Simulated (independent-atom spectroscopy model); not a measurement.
# X-ray reflectivity of NiO / In / ZnSe / GaN

Calculated: specular X-ray reflectivity by Parratt recursion with Névot-Croce roughness and Henke factors; no beam divergence or background; θ is the grazing angle of incidence, not 2θ. Photon energy 6930.3 eV; layers from the top.

```csv
layer,density (g/cm³),thickness (nm),roughness of its top (nm)
NiO,5.85,16.2,0.92
In,6.87,4.59,0.69
ZnSe,4.91,3.54,0.69
GaN,6.15,substrate,0.78
```

```tsv
θ (°)	log₁₀ R
0.1	-0.01
0.15	-0.01
0.2	-0.01
0.25	-0.02
0.3	-0.02
0.35	-0.04
0.4	-0.32
0.45	-1.02
0.5	-1.45
0.55	-1.17
0.6	-1.65
0.65	-3.43
0.7	-2.07
0.75	-1.99
0.8	-2.46
0.85	-3.51
0.9	-2.93
0.95	-2.83
1	-3.21
1.05	-3.74
1.1	-3.49
1.15	-3.45
1.2	-3.78
1.25	-4.40
1.3	-4.29
1.35	-4.09
1.4	-4.13
1.45	-4.36
1.5	-4.82
1.55	-5.66
1.6	-5.01
1.65	-4.66
1.7	-4.69
1.75	-5.12
1.8	-6.62
1.85	-5.55
1.9	-5.21
1.95	-5.36
2	-6.02
2.05	-7.32
2.1	-6.09
2.15	-6.02
2.2	-6.49
2.25	-7.97
2.3	-6.67
2.35	-6.43
2.4	-6.61
2.45	-7.14
2.5	-7.44
2.55	-7.10
```

The reflectivity stays below one half from 0.4° on. Away from its ends the grid shows 10 minima deeper than 0.02 in log₁₀ R, and log₁₀ R is -7.1 at 2.55°.
